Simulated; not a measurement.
ZrSiO₄:
```cif
data_O16Si4Zr4
_chemical_formula_sum 'Zr4 Si4 O16'
_space_group_name_H-M_alt 'I41/amd :1'
_space_group_IT_number 141
_space_group_name_Hall 'I 4bw 2bw -1bw'
_cell_length_a 6.67722
_cell_length_b 6.67722
_cell_length_c 6.02360
_cell_angle_alpha 90.000
_cell_angle_beta 90.000
_cell_angle_gamma 90.000
loop_
_atom_site_label
_atom_site_type_symbol
_atom_site_symmetry_multiplicity
_atom_site_Wyckoff_symbol
_atom_site_fract_x
_atom_site_fract_y
_atom_site_fract_z
_atom_site_occupancy
Zr1 Zr 4 a 0.00000 0.00000 0.00000 1
Si1 Si 4 b 0.00000 0.00000 0.50000 1
O1 O 16 h 0.31623 0.00000 0.06967 1
```
(The calculation used a cell of 12 atoms; values per cell refer to that cell.)

Relaxed with PBE.

Q: Decompose the optical modes at the zone centre into irreducible representations, and say which are infrared and Raman allowed.

A: Point group 4/mmm: Γ_opt = 2A1g + A1u + A2g + 3A2u + 4B1g + B1u + B2g + 2B2u + 5Eg + 4Eu. Infrared: A2u, Eu. Raman: A1g, B1g, B2g, Eg.

Q: Assign frequencies (DFPT, the unnamed program at the PBE level (PAW); without the LO–TO term).

A: B1u 139, Eg 193, B1g 201, Eg 213, A2g 242, B2g 254, Eu 256, A2u 313, Eg 325, Eu 356, B1g 371, A1u 388, Eu 410, A1g 413, Eg 519, B2u 540, A2u 572, B1g 603, Eu 825, Eg 880, B2u 898, A1g 926, A2u 932, B1g 966 cm⁻¹.

Subscripts of B labels follow the axes of the standard setting.

Space group I4_1/amd. The PBE relaxation kept the symmetry of its start. No spin polarisation was allowed.

Potentials: the later of the program's two PAW sets.
